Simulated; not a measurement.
Al₃BC₃ in space group P6_3cm (No. 185; Pearson symbol hP42), the unnamed program at the PBEsol level (PAW). The conduction-band minimum lies at M, with 3 equivalent valleys. Second derivatives d²E/dk² of the lowest band at one valley (eV·Å²), along Cartesian directions:

```
direction  d²E/dk²
---------  -------
[100]        12.18
[010]        12.14
[001]        11.40
[110]        12.17
[101]        11.79
[011]        11.76
```

Find the principal effective masses, the density-of-states mass and the conductivity mass.

Off-diagonal terms follow from H_xy = H[110] − (H_xx + H_yy)/2, and m*/mₑ = 7.620 eV·Å² over each eigenvalue: 0.63, 0.63, 0.67. One valley's DOS mass (m₁m₂m₃)^(1/3) = 0.64, conductivity mass 3/(Σ 1/mᵢ) = 0.64 mₑ.

What effective density of states Nc follows at 300 K for parabolic valleys?

Nc = 2.509e19 × 3 × (0.64)^(3/2) ≈ 3.9e19 cm⁻³.

The workflow started from a Materials Project entry (that database holds measured and hypothetical structures alike); the Crystallography Open Database copy checked does not list it. Its standing as an ambient phase is unchecked. The cell was relaxed with PBEsol under the symmetry of its start; whether a distortion lowers the energy is not shown.

Potentials: the earlier of the program's two PAW sets. The files were generated under PBE; for other functionals the program regenerates the frozen cores, and for LDA and PBEsol the local potential too.

Edges and masses are those of Kohn–Sham bands, whose gap is no quasiparticle gap.
